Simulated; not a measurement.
NbN₃:
```
CELL_PARAMETERS angstrom
      4.11046     0.00000     0.00000
      0.00000     4.11046     0.00000
      0.00000     0.00000     4.11046
ATOMIC_POSITIONS crystal
  Nb 0.00000 0.00000 0.00000
  N  0.00000 0.50000 0.00000
  N  0.50000 0.00000 0.00000
  N  0.00000 0.00000 0.50000
```
The run is spin-polarised; directions of the spins, atom by atom: ↓ ↑ ↑ ↑.

Relaxed with r²SCAN. Special points in fractions of this cell's reciprocal vectors: Γ (0.000, 0.000, 0.000); X (0.000, 0.500, 0.000); M (0.500, 0.500, 0.000); R (0.500, 0.500, 0.500).

### Question
List the band energies nearest the Fermi level at these points for the unnamed program at the r²SCAN level (PAW).

### Answer
In eV from the Fermi level; about four levels below and three above (degenerate sets whole), none deeper than 8.9 eV; points with the same levels are listed once.

| k | below | above |
|---|---|---|
| Γ ↑ | -1.12 -1.12 -1.12 -0.31 -0.31 -0.31 | 2.67 2.67 2.67 |
| X ↑ | -1.93 -1.93 -1.39 -0.47 -0.47 | 2.73 5.03 5.03 |
| M ↑ | -1.73 -1.73 -0.99 -0.05 | 5.06 5.06 6.19 |
| R ↑ | -4.13 -0.04 -0.04 -0.04 | 6.21 6.21 6.21 |
| Γ ↓ | -0.26 -0.26 -0.26 | 2.13 2.13 2.13 |
| X ↓ | -3.67 -0.67 -0.67 | 0.20 0.20 0.66 |
| M ↓ | -3.38 -2.56 -0.60 -0.60 | 0.65 1.35 1.35 |
| R ↓ | -2.99 -2.43 -2.43 -2.43 | 3.84 3.84 3.84 |

Space group Pm-3m (ReO3 type). The start of the workflow was typed in or built on a structure type; neither database checked (COD, Materials Project) lists it. Whether it is the stable phase at ambient conditions was not checked. The cell was relaxed with r²SCAN under the cubic symmetry of its start, which this spin order keeps; whether a distortion lowers the energy is not shown. Magnetic state: ferrimagnetic, chosen from 5 collinear starts compared on coarse meshes (ties went to the first, and starts can fall back to one state), not a proven ground state. Its formation energy is positive at this level, so the cell may be metastable or incomplete. Other orbital occupations within this spin state were not tried. No Hubbard U is applied. Spin–orbit coupling is left out wherever it is not named.

Potentials: the later of the program's two PAW sets.
